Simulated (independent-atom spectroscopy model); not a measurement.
# X-ray reflectivity of Cr / SrTiO₃

Simulated: specular X-ray reflectivity by Parratt recursion with Névot-Croce roughness and Henke factors; no beam divergence or background; θ is the grazing angle of incidence, not 2θ. Photon energy 8047.8 eV; layers from the top.

```
 layer  density (g/cm³)  thickness (nm)  roughness of its top (nm)
    Cr             6.32            2.81                       0.64
SrTiO₃             5.12       substrate                       0.65
```

```
θ (°)  log₁₀ R
  0.1    -0.02
 0.15    -0.04
  0.2    -0.06
 0.25    -0.09
  0.3    -0.17
 0.35    -0.82
  0.4    -1.20
 0.45    -1.46
  0.5    -1.68
 0.55    -1.86
  0.6    -2.03
 0.65    -2.18
  0.7    -2.33
 0.75    -2.47
  0.8    -2.60
 0.85    -2.74
  0.9    -2.88
 0.95    -3.02
    1    -3.15
 1.05    -3.29
  1.1    -3.44
 1.15    -3.58
  1.2    -3.73
 1.25    -3.88
  1.3    -4.03
 1.35    -4.18
  1.4    -4.34
 1.45    -4.49
  1.5    -4.63
 1.55    -4.77
  1.6    -4.91
 1.65    -5.03
  1.7    -5.14
 1.75    -5.24
  1.8    -5.33
 1.85    -5.41
  1.9    -5.50
 1.95    -5.58
    2    -5.66
 2.05    -5.74
```

The reflectivity stays below one half from 0.35° on. Away from its ends the grid shows no minima deeper than 0.02 in log₁₀ R, and log₁₀ R is -5.7 at 2.05°.
